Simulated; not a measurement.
# NbCd$_{3}$ in the program, settings compared

Run with:

```bash
dft run input.yaml --threads 1 --pin off --max-ram 2560MiB --backend cpu --events-out ev --progress --plain --runs-dir out
```

The input file (plane waves):

```yaml
crystal:
  lattice:
    - [4.211179, 0.0, 0.0]
    - [0.0, 4.211179, 0.0]
    - [0.0, 0.0, 4.211179]
  atoms:
    - { symbol: Cd, position: [0.0, 0.5, 0.5] }
    - { symbol: Cd, position: [0.5, 0.0, 0.5] }
    - { symbol: Cd, position: [0.5, 0.5, 0.0] }
    - { symbol: Nb, position: [0.0, 0.0, 0.0] }
  symmetry: { tolerance: 0.0003 }
kpoints:
  mp_grid: { grid: [4, 4, 4], shift: [0, 0, 0] }
magnetization:
  spin_polarized: false
scf:
  occupations: { method: fermi_dirac, width: 0.0239 }
hamiltonian:
  pseudopotentials: { kind: paw }
  xc: pbe
basis:
  ecutwfc: 420
output:
  forces: true
  stress: true
  eigenvalues: true
```

Origin of the cell: a database entry, scaled a little.

Output of this run (shortened):

```
Pseudopotentials: kind: paw
Pseudopotential: Cd, paw, valence charge 20, recommended cutoff 420 eV (normal), Cd.paw
Pseudopotential: Nb, paw, valence charge 13, recommended cutoff 420 eV (normal), Nb.paw
Functional definition: PBE
  exchange = pbe_x(kappa = kappa, mu = beta*pi^2/3)
  correlation = pbe_c(beta = beta)
Crystal: 4 atoms, lattice volume = 74.681 Å³
Basis set: ecut = 420 eV, 1419 PW (Γ), exchange–correlation on 60×60×60 points (8 copies of the dense FFT grid, shifted against one another)
Bands: 44, of which v1, the nominal top of the filled ones, is band 37 counted from 1 (36 counted from 0)
Symmetry: 48 space group operations
Space group: Pm-3m (ITA 221), of the structure as read, at distance tolerance 1.3e-3 Å
k-points: 10 of 64
[… 4 lines left out …]
Initial density: superposition of atomic densities (neutral atoms: chi_scale 0, normalization atom), corrected by the library's trained network
Functional: x = pbe(κ = 0.804, μ = 0.219515), c = pbe(β = 0.066725)
SCF iter   1: F=—  HF=-29314.985432 eV  Δρ=3.92e-3  dr2=2.66e-2
SCF iter   2: F=—  HF=-29314.984190 eV  Δρ=2.03e-3  dr2=7.23e-3  defer=9
SCF iter   3: F=—  HF=-29314.983273 eV  Δρ=2.51e-4  dr2=5.03e-5  defer=2
SCF iter   4: F=—  HF=-29314.983316 eV  Δρ=9.39e-5  dr2=1.51e-5  defer=2
SCF iter   5: F=—  HF=-29314.983314 eV  Δρ=1.57e-5  dr2=2.03e-7  defer=2
SCF iter   6: F=-29314.983314 eV  HF=-29314.983314 eV  Δρ=7.12e-6  dr2=3.89e-8
SCF 1 converged in 6 iterations: F = -29314.983314 eV  dr2 = 3.89e-8
SCF converged after 6 iterations
Free energy (F): -29314.983314 eV
Harris-Foulkes:  -29314.983314 eV  (|F-HF|=2.74e-8)
Internal energy: -29314.979049 eV  (E = F + TS)
E sigma→0 (E₀):  -29314.981181 eV
Entropy (-TS):   -0.004266 eV (-1.066 meV/atom)
Fermi energy:    17.257501 eV
--- Per-component energies (eV) ---
  E_band       = -1097.806645
  E_kinetic    = 1910.432023
  E_local      = -9035.487455  (includes V_loc(G=0)·N_el)
  E_nonlocal   = 214.762263
  E_hartree    = 4205.591237
  E_xc         = -709.563512
  E_vxc        = -883.272922  (∫ρ·V_xc dr)
  E_paw        = -15315.927241  (= ΣΔE_a)
  E_vpaw       = -1715.407179  (= ΣTr[D̂ρ^β])
  E_aug_tail   = 0.000053  (compensation charges beyond the density's cutoff)
  E_ewald      = -10584.786416
  E_smearing   = -0.004266  (= −TS)
  Σ components = -29314.983314   (vs F -29314.983314, Δ=0.00e0)
--- Forces (eV/Å), atoms counted from 1 ---
  atom   1  Cd     0.000000     0.000000     0.000000
  atom   2  Cd    -0.000000    -0.000000     0.000000
  atom   3  Cd     0.000000    -0.000000    -0.000000
  atom   4  Nb    -0.000000    -0.000000     0.000000
  max |Σ_I F_I| component: 0.0 eV/Å
--- Stress (GPa, compression-positive) ---
        7.467375      -0.000000       0.000000
       -0.000000       7.467375       0.000000
        0.000000       0.000000       7.467375
  P = ⅓ Tr σ = 7.4674 GPa (74.674 kbar)
```

The same input was run again with these changes:

1. `kpoints.mp_grid.grid` [4, 4, 4] → [3, 3, 3]
2. `kpoints.mp_grid.grid` [4, 4, 4] → [6, 6, 6]
3. `accuracy` default → low
4. `kpoints.mp_grid.grid` [4, 4, 4] → [4, 3, 5]; `scf.max_iter` default → 75

| run | end | SCF iterations | P (GPa) | max force component (eV/Å) | moment (μB) | ΔE(σ→0) (meV/atom) |
| --- | --- | --- | --- | --- | --- | --- |
| base | converged | 6 | 7.47 | 0.000 | – | 0 |
| 1 | converged | 6 | 7.75 | 0.000 | – | 22.39 |
| 2 | converged | 7 | 7.57 | 0.000 | – | 4.15 |
| 3 | converged | 6 | 7.47 | 0.000 | – | 0.00 |
| 4 | converged | 7 | 7.51 | 0.000 | – | 0.66 |

Energies are compared only where functional, datasets, charge and starting cell are the same.

Not properties of the system: run 1 (too coarse or loose: `kpoints.mp_grid.grid` = [3, 3, 3]).

Caveats of the base run: no moments, though an odd count or open d shells may carry them; the k mesh is coarse if the cell is a metal.

Run 4: the k mesh keeps only part of the crystal's symmetry.

The base run took 1.8 s on 1 thread of Arm Neoverse V1 (shared host), peak memory 0.32 GiB, from the program's own first density.
